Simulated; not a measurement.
Sr(AlTe2)2 (space group I422)

```
Sr(AlTe2)2
1.0
   -4.20071     4.20071     3.35810
    4.20071    -4.20071     3.35810
    4.20071     4.20071    -3.35810
Sr Al Te
1 2 4
Direct
  0.00000   0.00000   0.00000
  0.00000   0.50000   0.50000
  0.50000   0.00000   0.50000
  0.07929   0.92071   0.50000
  0.92071   0.42071   0.84143
  0.42071   0.57929   0.50000
  0.57929   0.07929   0.15857
```

The slice is a (100) plane (indices of the conventional cell) through the point (0.079, 0.921, 0.500) (fractional), spanned by u = [110] and v = [101] in vectors of this cell: u (6.72 Å) and v (8.40 Å, at 90° to u). It covers one period; positions are fractions (u, v).

Computed with r2SCAN (plane waves to 500 eV, PAW, scalar-relativistic). k mesh 6×6×6. Inside the PAW spheres the values are not all-electron values, and peaks at nuclei hang on which shells count as valence. Spin-orbit coupling is left out, though Te is heavy. Sr(AlTe2)2 was relaxed with its symmetry unable to fall. This structure of Sr(AlTe2)2 comes from the Materials Project and wasn't matched to a measured cell, so whether it has been observed is unchecked.

Three fields on this plane, each scaled to ten steps between its own extremes (0 low, 9 high; the total valence density on a logarithmic scale, the potential cut 8 eV below its top; x marks points blanked near nuclei; v = 0 in the bottom row):

Map A
```
|xxxx751002454200157xxx|
|xxx67400267875200376xx|
|xx7862015888875102687x|
|8998410379999862004898|
|9985100379999973001589|
|5531000269999974000135|
|0000000038999973000000|
|0000000014788752000000|
|3200000001455420000122|
|7630000000010000001467|
|9962000000000000003689|
|9985100001232100004799|
|9997300036888630004799|
|9997300379999873003789|
|9986201688777885101589|
|887410377xxxxx77300368|
|664101476xxxxx67410146|
|32100157xxxxxxx7610012|
|00000367xxxxxxx7630000|
|000003786xxxxx68730000|
|000013788xxxxx78631000|
|3333235888666787532233|
|6776433678777775334566|
|6788742345555443246877|
|xx6886311111111136886x|
|xxx78731000000013786xx|
|xxxx773000000000377xxx|
|xxxx762000111000267xxx|
```

Map B
```
|xxxx864334444433468xxx|
|xxx97543456655433579xx|
|xx9864345677664334679x|
|8876543456777653234678|
|6665433467777653223456|
|4443333456777653211234|
|3333334456666542100122|
|2223344445555431000012|
|3333444444443321000123|
|4544444333332110001234|
|6655443322222100012355|
|7765433333333211013456|
|7776433345555432123567|
|7776433467777653223567|
|7765434578999875333567|
|665444578xxxxx86433456|
|554334579xxxxx97543345|
|43333468xxxxxxx8643333|
|22223468xxxxxxx8643222|
|222234689xxxxx98643222|
|333335679xxxxx97654333|
|4444456788999877654444|
|6666555667777766555666|
|8887655555555555556788|
|xx9876543333333456789x|
|xxx98643222222235689xx|
|xxxx864322222223468xxx|
|xxxx864323333323468xxx|
```

Map C
```
|xxxx168888888888861xxx|
|xxx03788877677888740xx|
|xx0257777655578898620x|
|0135677765444678998641|
|6666666665445689999887|
|8776555555556789999998|
|8765444456667899999999|
|8765322346778999999999|
|8764322346788999999999|
|8764322346789999999998|
|7665433456789999999987|
|6555544567889999999876|
|4456666667778899999865|
|4456677665444678998764|
|4567777640000047898865|
|667788740xxxxx05888876|
|778888620xxxxx02788887|
|88888860xxxxxxx0688888|
|88888860xxxxxxx0678888|
|998887620xxxxx02677888|
|888877640xxxxx04667788|
|8887666640000045556778|
|6677666665444565556666|
|0135666677777766555530|
|xx0256677888887666510x|
|xxx03677888988877630xx|
|xxxx167888998888761xxx|
|xxxx068888888888860xxx|
```

Problem. Assign the maps to these fields: electron localisation function (ELF); valence electron density; electrostatic potential energy of an electron, from the cell's mean.

Solution. A is the electron localisation function (ELF); B is the valence electron density; C is the electrostatic potential energy of an electron, from the cell's mean.
